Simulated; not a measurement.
AgW:
```xyz
2
Lattice="2.6601 0.0000 0.0000 0.0000 2.6601 0.0000 0.0000 0.0000 4.4820" Properties=species:S:1:pos:R:3 pbc="T T T"
Ag     0.0000     0.0000     0.0000
W      1.3301     1.3301     2.2410
```

Relaxed with PBEsol. Special points in fractions of this cell's reciprocal vectors: Γ (0.000, 0.000, 0.000); X (0.000, 0.500, 0.000); M (0.500, 0.500, 0.000); Z (0.000, 0.000, 0.500); R (0.000, 0.500, 0.500); A (0.500, 0.500, 0.500).

Problem. List the band energies nearest the Fermi level at these points for plane-wave PAW PBEsol.

Solution. In eV from the Fermi level; about four levels below and three above (degenerate sets whole), none deeper than 8.9 eV; points with the same levels are listed once.

| k | below | above |
|---|---|---|
| Γ | -3.46 -3.40 -2.64 -0.01 | 3.00 3.00 4.79 |
| X | -4.42 -3.97 -3.51 -2.31 | 0.48 1.16 3.09 |
| M | -6.48 -6.48 -6.40 -2.46 -2.20 | 0.24 0.24 2.10 |
| Z | -4.16 -4.16 -3.70 -3.39 -1.74 | 2.26 2.26 4.76 |
| R | -4.11 -2.86 -1.49 -0.60 | 0.22 1.50 1.99 |
| A | -4.30 -2.49 -2.49 -2.46 | 1.12 7.36 7.65 |

Space group P4/mmm (L1₀ or tetragonal B2). The start of the workflow was typed in or built on a structure type; neither database checked (COD, Materials Project) lists it. Whether it is the stable phase at ambient conditions was not checked. The PBEsol relaxation kept the symmetry of its start. At this level one shear constant, C66, comes out slightly negative (−6.7 GPa), which points to a mechanical instability; so small a value in a metal can depend on the k-mesh and smearing. No spin polarisation was allowed. Its formation energy is positive at this level, so it is unstable against separation into the elements. Scalar-relativistic: spin–orbit coupling is off unless named, which matters more the heavier the elements.

Potentials: the earlier of the program's two PAW sets. The files were generated under PBE; for other functionals the program regenerates the frozen cores, and for LDA and PBEsol the local potential too.
